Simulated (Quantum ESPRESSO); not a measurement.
Field gradients of Rb$_{2}$HfF$_{6}$ from PBE PAW (JTH datasets; density from pw.x of a modified build of Quantum ESPRESSO, gradients reconstructed from it by a script). The input of pw.x:

```
&CONTROL
  calculation = 'scf'
  prefix = 'x'
  pseudo_dir = './pseudo'
  outdir = './out'
  tprnfor = .true.
/
&SYSTEM
  ibrav = 0
  nat = 9
  ntyp = 3
  ecutwfc = 45
  ecutrho = 180
  occupations = 'fixed'
  nbnd = 40
/
&ELECTRONS
  conv_thr = 1e-11
/
ATOMIC_SPECIES
Rb 85.468 Rb.GGA_PBE-JTH.UPF
Hf 178.490 Hf.GGA_PBE-JTH.UPF
F 18.998 F.GGA_PBE-JTH.UPF
CELL_PARAMETERS angstrom
    6.070050215536     0.000000000000     0.000000000000
   -3.035025107768     5.256817688901     0.000000000000
    0.000000000000     0.000000000000     4.768190000000
ATOMIC_POSITIONS crystal
Rb     0.333333000000     0.666667000000     0.685631072545
Rb     0.666666333333     0.333333666667     0.314368927455
Hf    -0.000000333333     0.000000333333     0.000000000000
F      0.841609666667     0.158390333333     0.770380000000
F      0.158389666667     0.841610333333     0.229620000000
F      0.841609666667     0.683220333333     0.770380000000
F      0.158389666667     0.316780333333     0.229620000000
F      0.316779666667     0.158390333333     0.770380000000
F      0.683219666667     0.841610333333     0.229620000000
K_POINTS automatic
4 4 5 0 0 0
```
The cell was made here from a computed Materials Project entry: Rb1 and its equivalents moved by 0.04 Å along (0.00, 0.00, -1.00), space group kept. The parent is Rb2HfF6 in P-3m1; whether this form has been observed was not checked. Stability against distortions was not tested. The run has no spin polarisation.

Vzz is the sum of three terms, each taken along its main axis: the smooth valence density, the ions (nucleus and frozen core) with the augmentation charges of all other spheres, and the all-electron minus smooth density in the atom's own sphere. The split hangs on the datasets.  Cores are frozen. Against all-electron runs on small test molecules, this scheme's |Vzz| missed by −6 to +4 % (−29 % in KF) on F. Rb, Hf had no test against all-electron runs. Spin–orbit coupling is left out, a limit on Hf.

```json
[
 {"site": "Rb (atoms 1, 2)", "smooth valence density": "0.018", "ions and other spheres": "-0.023", "own sphere": "…", "Vzz (a.u.)": "…"},
 {"site": "Hf (atom 3)", "smooth valence density": "0.051", "ions and other spheres": "-0.048", "own sphere": "…", "Vzz (a.u.)": "…"},
 {"site": "F (atoms 4, 5, 6, 7, 8, 9)", "smooth valence density": "-0.222", "ions and other spheres": "0.282", "own sphere": "…", "Vzz (a.u.)": "…"}
]
```

Question: Some entries are withheld; supply them.

Answer: 
- Rb (atoms 1, 2), own sphere: -0.137
- Rb (atoms 1, 2), Vzz (a.u.): -0.142
- Hf (atom 3), own sphere: 0.988
- Hf (atom 3), Vzz (a.u.): 0.991
- F (atoms 4, 5, 6, 7, 8, 9), own sphere: 0.186
- F (atoms 4, 5, 6, 7, 8, 9), Vzz (a.u.): 0.247
